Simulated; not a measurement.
Starting cell, Mg3Sb2 (A-La2O3 type, space group P-3m1):

```xyz
5
Lattice="4.5959 0.0000 0.0000 -2.2980 3.9802 0.0000 0.0000 0.0000 7.2716" Properties=species:S:1:pos:R:3 pbc="T T T"
Sb     0.0000     2.6535     1.6419
Sb     2.2980     1.3267     5.6296
Mg     0.0000     0.0000     0.0000
Mg     0.0000     2.6535     4.5983
Mg     2.2980     1.3267     2.6733
```

Scan: atom 1 (Sb, nearest neighbour Mg at 2.847 Å; its periodic images, 4.6 Å or more away, move with it) is displaced along Cartesian [111], direction (0.577, 0.577, 0.577) in Cartesian axes, by s. The other atoms stay.

These are PBE (plane waves to 420 eV, PAW, scalar-relativistic) values and carry that method's errors. k mesh 10×10×5 (Γ-centred), Fermi-Dirac smearing 0.05 eV. Energies are smeared free energies. Mg3Sb2 was relaxed with its symmetry unable to fall. Spin-orbit coupling is left out, though Sb is heavy. The zero of ΔE is the undisplaced structure.

Successive frames, forces in eV/Å:

```json
[
 {"frame": "s = 0.280 Å", "ΔE (meV/cell)": "167.9", "F on Sb1": "(-0.527, -0.763, -0.846)", "F on Sb2": "(0.041, 0.045, 0.282)", "F on Mg3": "(0.059, 0.018, -0.038)", "F on Mg4": "(0.039, 0.034, 0.352)", "F on Mg5": "(0.388, 0.667, 0.251)"},
 {"frame": "s = 0.224 Å", "ΔE (meV/cell)": "106.2", "F on Sb1": "(-0.444, -0.584, -0.653)", "F on Sb2": "(0.032, 0.034, 0.227)", "F on Mg3": "(0.049, 0.020, -0.024)", "F on Mg4": "(0.034, 0.031, 0.266)", "F on Mg5": "(0.329, 0.498, 0.184)"},
 {"frame": "s = 0.168 Å", "ΔE (meV/cell)": "59.1", "F on Sb1": "(-0.347, -0.419, -0.472)", "F on Sb2": "(0.023, 0.024, 0.171)", "F on Mg3": "(0.038, 0.020, -0.012)", "F on Mg4": "(0.028, 0.026, 0.187)", "F on Mg5": "(0.259, 0.349, 0.125)"},
 {"frame": "s = 0.112 Å", "ΔE (meV/cell)": "26.0", "F on Sb1": "(-0.240, -0.269, -0.303)", "F on Sb2": "(0.015, 0.015, 0.115)", "F on Mg3": "(0.026, 0.017, -0.004)", "F on Mg4": "(0.019, 0.018, 0.116)", "F on Mg5": "(0.180, 0.218, 0.075)"}
]
```

What are the energy and the forces in the next frame, s = 0.056 Å?

ΔE (meV/cell) = 6.5.

| atom | Fx | Fy | Fz |
|---|---|---|---|
| Sb1 | -0.123 | -0.130 | -0.146 |
| Sb2 | 0.007 | 0.007 | 0.059 |
| Mg3 | 0.013 | 0.011 | 0.000 |
| Mg4 | 0.010 | 0.010 | 0.053 |
| Mg5 | 0.093 | 0.102 | 0.034 |

(A displaced cell: forces are minus the slopes of the energy, force constants its curvatures, and phonons follow from these.)
